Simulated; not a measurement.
**Computed properties of LiTaO$_{3}$**

LiTaO3:
```yaml
crystal:
  lattice:
    - [3.89424, 0.00000, 0.00000]
    - [0.00000, 3.89424, 0.00000]
    - [0.00000, 0.00000, 3.95837]
  atoms:
    - { symbol: Ta, position: [0.50000, 0.50000, 0.40518] }
    - { symbol: Li, position: [0.00000, 0.00000, 0.15896] }
    - { symbol: O, position: [0.50000, 0.50000, 0.86672] }
    - { symbol: O, position: [0.50000, 0.00000, 0.33757] }
    - { symbol: O, position: [0.00000, 0.50000, 0.33757] }
```

Space group P4mm (No. 99); conventional cell a = b = 3.894 Å, c = 3.958 Å, α = β = γ = 90.00°.

Method: LDA (plane waves, PAW). Geometry: relaxed at this level of theory. Other levels are named where they apply.

**Cell and energy**

Volume per atom: 12.01 Å³
Density: 6.53 g/cm³
Formation energy from the elements (no fitted shifts): -2.75 eV/atom

**Electronic structure**

- Band gap = 2.13 eV (indirect)
- Valence-band maximum = on the R–A line, 2 % of the way from R
- Conduction-band minimum = at Γ
- Smallest direct gap on the standard path = 2.98 eV
- Electron effective mass = 0.30, 0.30, 13 mₑ (principal values)

**Mechanics**

- Bulk modulus (Birch–Murnaghan fit) = 167 GPa
- Pressure derivative B′ = 4.6
- Elastic constants (relaxed ions, GPa) = C11 = 371, C12 = 44.0, C13 = 110, C33 = 295, C44 = 48.5, C66 = 102
- Mechanical stability = stable (all eigenvalues of C positive)
- Hill bulk and shear moduli = 174 and 82.5 GPa
- Young's modulus = 214 GPa
- Poisson's ratio = 0.30
- Debye temperature from the elastic constants = 516 K
- Piezoelectric stress constants (proper, relaxed ions, C/m²) = e15 = e24 = 1.15, e31 = e32 = -0.15, e33 = 3.46

**Dielectric response**

Electronic dielectric constant ε∞ (DFPT): 4.56 (xx = yy), 4.43 (zz)
Static dielectric constant ε0 (ions relaxed, cell fixed): 37.2 (xx = yy), 15.1 (zz)
Born charges (a third of the trace): Ta +7.40, Li +1.06, O -2.91 to -2.65 e
Largest static χ(2) component: 27 pm/V

**Phonons**

- Highest zone-centre frequency (without LO–TO term): 703 cm^-1
- Zone-centre stability: no imaginary mode at Γ
- Dynamical stability on the path: unstable, down to 72i cm⁻¹

The start of the workflow was typed in or built on a structure type; neither database checked (COD, Materials Project) lists it. It is not the phase usual at ambient conditions (space group No. 161). The cell was relaxed with LDA under the symmetry of its start. No spin polarisation was allowed. Signs of piezoelectric constants follow the polarity of the cell as given. The references are the lowest solids computed at this level, not always the standard phases (solids in place of the gases). Spin–orbit coupling is left out wherever it is not named.

Potentials: the earlier of the program's two PAW sets. The files were generated under PBE; for other functionals the program regenerates the frozen cores, and for LDA and PBEsol the local potential too.
